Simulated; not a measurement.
ZnS:
```yaml
crystal:
  lattice:
    - [3.58955, 0.00000, 0.00000]
    - [-1.79477, 3.10864, 0.00000]
    - [0.00000, 0.00000, 5.88016]
  atoms:
    - { symbol: Zn, position: [0.00000, 0.00000, 0.00000] }
    - { symbol: Zn, position: [0.00000, 0.00000, 0.50000] }
    - { symbol: S, position: [0.33333, 0.66667, 0.25000] }
    - { symbol: S, position: [0.66667, 0.33333, 0.75000] }
```

Relaxed with r²SCAN.

Question: Give charges and volumes of the independent atoms from Bader basins, r²SCAN (plane waves, PAW).

Answer: 

```
atom  Bader charge (e)  Bader volume (Å³)
----  ----------------  -----------------
Zn1              +1.04               10.8
S3               -1.04               22.0
```

Space group P6_3/mmc (NiAs type). The start of the workflow was typed in or built on a structure type; neither database checked (COD, Materials Project) lists it. It is not the phase usual at ambient conditions (space group No. 186, 216). Symmetry was held in the r²SCAN relaxation; its stability against distortions is not shown here.

Potentials: the later of the program's two PAW sets.
